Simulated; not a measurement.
SiMo₃:
```yaml
crystal:
  lattice:
    - [4.83265, 0.00000, 0.00000]
    - [0.00000, 4.83265, 0.00000]
    - [0.00000, 0.00000, 4.83265]
  atoms:
    - { symbol: Mo, position: [0.25000, 0.00000, 0.50000] }
    - { symbol: Mo, position: [0.50000, 0.75000, 0.00000] }
    - { symbol: Mo, position: [0.75000, 0.00000, 0.50000] }
    - { symbol: Mo, position: [0.50000, 0.25000, 0.00000] }
    - { symbol: Mo, position: [0.00000, 0.50000, 0.75000] }
    - { symbol: Mo, position: [0.00000, 0.50000, 0.25000] }
    - { symbol: Si, position: [0.00000, 0.00000, 0.00000] }
    - { symbol: Si, position: [0.50000, 0.50000, 0.50000] }
```

Relaxed with LDA. Special points in fractions of this cell's reciprocal vectors: Γ (0.000, 0.000, 0.000); X (0.000, 0.500, 0.000); M (0.500, 0.500, 0.000); R (0.500, 0.500, 0.500).

**Question.** List the band energies nearest the Fermi level at these points for LDA in a plane-wave PAW code.

**Answer.** In eV from the Fermi level; about four levels below and three above (degenerate sets whole), none deeper than 8.9 eV; points with the same levels are listed once.

```json
[
 {"k": "Γ", "below": "-2.26 -2.26 -2.26 -1.63 -1.63", "above": "1.30 1.30 1.30"},
 {"k": "X", "below": "-2.57 -2.57 -1.73 -1.73", "above": "0.30 0.30 0.96 0.96"},
 {"k": "M", "below": "-0.75 -0.73 -0.55 -0.08", "above": "0.29 0.85 1.10 1.10"},
 {"k": "R", "below": "-1.19 -1.19 -1.19 -1.19 -1.19 -1.19", "above": "1.33 1.33 1.33 1.33 1.33 1.33"}
]
```

Space group Pm-3n (A15 (Cr3Si type)). The LDA relaxation kept the symmetry of its start. The run is not spin-polarised. Spin–orbit coupling is left out wherever it is not named.

Potentials: the later of the program's two PAW sets.
